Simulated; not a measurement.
# From formation energies to a reaction energy: SiB3W

Method: DFT PBE, scalar-relativistic, plane waves, PAW. All cells share a 420 eV cutoff and Γ-centred k meshes spaced at most about 0.3 Å⁻¹ (about 0.25 or finer for metals, 2π included). No spin polarisation.

Energies over the elements count from the elements' standard structures at the same level, with no fitted energy shifts.

These are static total energies at zero pressure. Spin–orbit coupling, which can matter for W, is left out.

A trial structure of SiB3W (reached from: a relaxed cell, shaken at random and relaxed again; relaxed: space group P1 (No. 1), a = 3.904 Å, b = 4.400 Å, c = 6.815 Å, α = 76.6°, β = 88.3°, γ = 89.5°) has a formation energy of 0.375 eV/atom. It holds B–B nets (shortest 1.67 Å). At its composition the lowest mixture among the elements and 11 reference phases computed alike (others may be missing) consists of these:

```json
{"phase": "SiB3 (Imma)", "source": "Materials Project", "ΔE_f (eV/atom)": "-0.040"}
{"phase": "B2W (P6_3/mmc)", "source": "Materials Project", "ΔE_f (eV/atom)": "-0.338"}
{"phase": "Si2W (I4/mmm)", "source": "Materials Project", "ΔE_f (eV/atom)": "-0.339"}
```

Problem. Write the balanced decomposition and find its energy per atom, per formula unit and per mole of formula units.

Solution. Balancing Si, B and W gives 4 SiB3W → 2 SiB3 + 3 B2W + Si2W. The left side holds 20 atoms, and the products take 8/20 (SiB3), 9/20 (B2W) and 3/20 (Si2W) of them. The mixture therefore lies at 8/20 × (-0.040) + 9/20 × (-0.338) + 3/20 × (-0.339) = -0.219 eV/atom. The reaction energy is -0.219 − (0.375) = -0.594 eV/atom. Times 5 atoms that is -2.970 eV per SiB3W, and times 96.485 it is -287 kJ per mole of SiB3W. Decomposition is downhill, so the trial structure is unstable against this mixture.
